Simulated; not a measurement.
Formation energies at 0 K from r²SCAN (plane waves, PAW), against the elements in the same set-up, with no fitted corrections:

```tsv
phase	ΔH_f (eV/atom)
Co2Ge, Pnma (Co on 4c, Co on 4c, Ge on 4c)	0.011
CoGe, C2/m (Pearson symbol mS16)	-0.049
CoGe2, Cmce (Co on 8d, Ge on 8f, Ge on 8e)	-0.012
```

Is Co3Ge2, P-6m2 (Co on 2i, Co on 1b, Ge on 1a, Ge on 1d) stable against these phases and the elements? Estimate its formation energy too.

Its ΔH_f is 0.025 eV/atom. The lowest competing mixture is 0.80 CoGe + 0.20 Co (fractions of atoms) at -0.039 eV/atom, so it lies 64 meV/atom above it and would decompose. The full set behind this holds at least three quarters of the ordered compounds of these elements in the selection from the Crystallography Open Database that was checked; others could change the result.

Spin orders computed, not proven ground states: Co3Ge2, P-6m2 (Co on 2i, Co on 1b, Ge on 1a, Ge on 1d) ferromagnetic; Co2Ge, Pnma (Co on 4c, Co on 4c, Ge on 4c) ferromagnetic. Standing as an ambient phase not checked: Co3Ge2, P-6m2 (Co on 2i, Co on 1b, Ge on 1a, Ge on 1d); Co2Ge, Pnma (Co on 4c, Co on 4c, Ge on 4c); CoGe, C2/m (Pearson symbol mS16); CoGe2, Cmce (Co on 8d, Ge on 8f, Ge on 8e). All cells were relaxed under the symmetry of their starts (and spin orders); stability against distortions was not tested throughout. Rows with no word on spin ran without spin polarisation. Spin–orbit coupling is left out wherever it is not named.

Potentials: the later of the program's two PAW sets.

Formation energies count from ferromagnetic fcc Co and diamond-structure Ge at the same level. Cobalt's ground state is hcp, not fcc; counting from hcp Co would shift these small formation energies noticeably.
